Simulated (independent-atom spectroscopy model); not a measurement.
Simulated ion backscattering from a thin film (Rutherford cross sections with L'Ecuyer screening, mean atomic weights, no energy loss or resonances); ideal resolution, and atoms about as light as the ion give no peak. Conditions: 1 MeV ⁴He ions, scattering angle 170°.

**Question.** Which composition gives this spectrum?

```tsv
energy (keV)	relative intensity
803	10.6
912	100.0
```

In this model the signal per atom, relative to the largest, is 0.212 for the peak at 803, 1.00 for the peak at 912.

A. Yb₂Ge
B. Yb₃Ge₅
C. Yb₂Ge₃
D. Yb₃Ge₈

**Answer.** A. Assignments: 803 Ge, 912 Yb. Intensity over signal per atom gives Ge 10.6/0.212 ≈ 50, Yb 100.0/1.00 ≈ 100, in the ratio 1 : 2.
